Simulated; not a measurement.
## Calculated with an electronic-structure code: YPb3, settings compared

Input:

```yaml
crystal:
  lattice:
    - [4.964091, 0.0, 0.0]
    - [0.0, 4.964091, 0.0]
    - [0.0, 0.0, 4.964091]
  atoms:
    - { symbol: "Y", position: [0.0, 0.0, 0.0] }
    - { symbol: Pb, position: [0.0, 0.5, 0.5] }
    - { symbol: Pb, position: [0.5, 0.0, 0.5] }
    - { symbol: Pb, position: [0.5, 0.5, 0.0] }
  symmetry: { tolerance: 0.0003 }
kpoints:
  mp_grid: { grid: [4, 4, 4], shift: [0, 0, 0] }
magnetization:
  spin_polarized: false
scf:
  occupations: { method: fermi_dirac }
hamiltonian:
  pseudopotentials: { kind: paw }
  xc: pbe
basis:
  ecutwfc: 420
output:
  forces: true
  stress: true
  eigenvalues: true
relax:
  max_steps: 40
  cell: {}
```

Launch command:

```bash
dft run input.yaml --threads 1 --pin off --max-ram 2560MiB --backend cpu --events-out ev --progress --plain --runs-dir out
```

Origin of the cell: a known structure type with other elements, at an estimated volume, so it need not be a known compound.

The smearing width isn't typed, so it takes its default of 0.1 eV.

Output of this run (shortened):

```
Pseudopotentials: kind: paw
Pseudopotential: Y, paw, valence charge 11, recommended cutoff 420 eV (normal), Y.paw
Pseudopotential: Pb, paw, valence charge 14, recommended cutoff 420 eV (normal), Pb.paw
Functional definition: PBE
  exchange = pbe_x(kappa = kappa, mu = beta*pi^2/3)
  correlation = pbe_c(beta = beta)
Crystal: 4 atoms, lattice volume = 122.326 Å³
Basis set: ecut = 420 eV, 2373 PW (Γ), exchange–correlation on 72×72×72 points (8 copies of the dense FFT grid, shifted against one another)
Bands: 32, of which v1, the nominal top of the filled ones, is band 27 counted from 1 (26 counted from 0)
Symmetry: 48 space group operations
Space group: Pm-3m (ITA 221), of the structure as read, at distance tolerance 1.5e-3 Å
k-points: 10 of 64
[… 4 lines left out …]
Initial density: superposition of atomic densities (neutral atoms: chi_scale 0, normalization atom), corrected by the library's trained network
Functional: x = pbe(κ = 0.804, μ = 0.219515), c = pbe(β = 0.066725)
SCF iter   1: F=—  HF=-39569.050602 eV  Δρ=1.52e-3  dr2=6.16e-3
SCF iter   2: F=—  HF=-39569.051567 eV  Δρ=9.64e-4  dr2=2.13e-3
SCF iter   3: F=—  HF=-39569.051339 eV  Δρ=1.42e-4  dr2=2.66e-5
SCF iter   4: F=—  HF=-39569.051353 eV  Δρ=6.08e-5  dr2=6.55e-6
SCF iter   5: F=—  HF=-39569.051353 eV  Δρ=1.69e-5  dr2=8.75e-7
SCF iter   6: F=-39569.051353 eV  HF=-39569.051353 eV  Δρ=7.15e-6  dr2=9.34e-8
relax step   1: F+E_penalty+E_count = -39569.051353 eV  Δ(F+E_penalty+E_count) = +0.000e0 eV  max|allowed force component| = 0.0 eV/Å  Δτ_max = 0.0000 Å  P = -1.483 GPa  Ω = 122.326 Å³  (6 SC […]
relax step   2: F+E_penalty+E_count = -39569.070049 eV  Δ(F+E_penalty+E_count) = -1.870e-2 eV  max|allowed force component| = 0.0 eV/Å  Δτ_max = 0.0000 Å  P = +0.334 GPa  Ω = 117.544 Å³  ener […]
relax step   3: F+E_penalty+E_count = -39569.070779 eV  Δ(F+E_penalty+E_count) = -7.299e-4 eV  max|allowed force component| = 0.0 eV/Å  Δτ_max = 0.0000 Å  P = -0.020 GPa  Ω = 118.394 Å³  ener […]
relax step   4: F+E_penalty+E_count = -39569.070397 eV  Δ(F+E_penalty+E_count) = +3.818e-4 eV  max|allowed force component| = 0.0 eV/Å  Δτ_max = 0.0000 Å  P = -0.021 GPa  Ω = 118.394 Å³  stress off target by 2.10e-2 GPa […]
SCF 4 converged in 6 iterations: F = -39569.070397 eV  dr2 = 1.59e-12
basis re-selected at this cell: Δ(F+E_penalty+E_count) = +3.818e-4 eV, ΔP = -0.001 GPa vs the last step (what re-selecting the basis moved, of the pressure what is left beyond the Pulay corre […]
SCF converged after 6 iterations
Free energy (F): -39569.070397 eV
Harris-Foulkes:  -39569.070397 eV  (|F-HF|=2.18e-11)
Internal energy: -39568.998303 eV  (E = F + TS)
E sigma→0 (E₀):  -39569.034350 eV
Entropy (-TS):   -0.072095 eV (-18.024 meV/atom)
Fermi energy:    11.311024 eV
--- Per-component energies (eV) ---
  E_band       = -204.630947
  E_kinetic    = 1173.971442
  E_local      = -3617.407873  (includes V_loc(G=0)·N_el)
  E_nonlocal   = 1098.327597
  E_hartree    = 1400.526442
  E_xc         = -835.117416
  E_vxc        = -596.283490  (∫ρ·V_xc dr)
  E_paw        = -34046.028110  (= ΣΔE_a)
  E_vpaw       = -1064.291699  (= ΣTr[D̂ρ^β])
  E_aug_tail   = 0.000143  (compensation charges beyond the density's cutoff)
  E_ewald      = -4743.270529
  E_smearing   = -0.072095  (= −TS)
  Σ components = -39569.070397   (vs F -39569.070397, Δ=0.00e0)
--- Forces (eV/Å), atoms counted from 1 ---
  atom   1  Y     -0.000000    -0.000000    -0.000000
  atom   2  Pb     0.000000    -0.000000     0.000000
  atom   3  Pb     0.000000    -0.000000    -0.000000
  atom   4  Pb     0.000000    -0.000000    -0.000000
  max |Σ_I F_I| component: 0.0 eV/Å
--- Stress (GPa, compression-positive) ---
       -0.021018       0.000000       0.000000
        0.000000      -0.021018       0.000000
        0.000000       0.000000      -0.021018
  P = ⅓ Tr σ = -0.0210 GPa (-0.210 kbar)
--- Relaxed structure (3 steps of the walk, 3 accepted, 1 SCFs on fresh bases) ---
  F+E_penalty+E_count = -39569.070397 eV   max|allowed force component| = 0.0 eV/Å   (the final SCF, on the basis selected at the relaxed cell)
  cell:  # Å, volume = 118.3941 Å³
    - [4.910323, 0.0, 0.0]
    - [0.0, 4.910323, 0.0]
    - [0.0, 0.0, 4.910323]
  atoms:
    - { symbol: Y, position: [0.0, 0.0, 0.0] }
    - { symbol: Pb, position: [0.0, 0.5, 0.5] }
    - { symbol: Pb, position: [0.5, 0.0, 0.5] }
    - { symbol: Pb, position: [0.5, 0.5, 0.0] }
```

The same input was run again with these changes:

1. `scf.lower_state_search` default → standard; `magnetization` { spin_polarized: false } → { spin_polarized: true } (starts: random); typed moments: Y1 2, Pb2 -4, Pb3 -2, Pb4 -1
2. `crystal.symmetry` { tolerance: 0.0003 } → { detect: false }
3. `scf.mixing.preconditioner` default → kerker; `scf.occupations.method` fermi_dirac → tetrahedron_uncorrected
4. `basis.ecutrho_ratio` default → 1; `scf.max_iter` default → 100

| run | end | SCF iterations | volume (Å³/atom) | max force component (eV/Å) | gap on mesh (eV) | moment (μB) | ΔE(σ→0) (meV/atom) |
| --- | --- | --- | --- | --- | --- | --- | --- |
| base | converged | 23 | 29.60 | 0.000 | none | – | 0 |
| 1 | converged | 45 | 29.60 | 0.000 | none | 0.00 | 0.00 |
| 2 | converged | 62 | 29.55 | 0.000 | none | – | -5.89 |
| 3 | converged | 23 | 29.72 | 0.000 | none | – | 42.15 |
| 4 | converged | 36 | 29.36 | 0.000 | none | – | -39.97 |

Energies are compared only where functional, datasets, charge and starting cell are the same.

Not properties of the system: run 4 (a density cutoff below four times the waves').

Caveats of the base run: no moments, though an odd count or open d shells may carry them; no spin-orbit coupling, though heavy elements are present; the k mesh is coarse if the cell is a metal; the relaxation held the start's symmetry, so the end may be a saddle point.

Run 1: a starting moment was lost; the end state was compared with a single point and may differ; typed moments were cut to what the open shells hold.
Run 3: forces and stress under tetrahedra may miss the slope of the energy.
Run 4: the cutoff lies below the datasets' advice.

The base run took 12 s on 1 thread of Intel(R) Xeon(R) Platinum 8259CL CPU @ 2.50GHz (Skylake/Cascade Lake), on a shared host, peak memory 0.53 GiB, from the program's own first density.
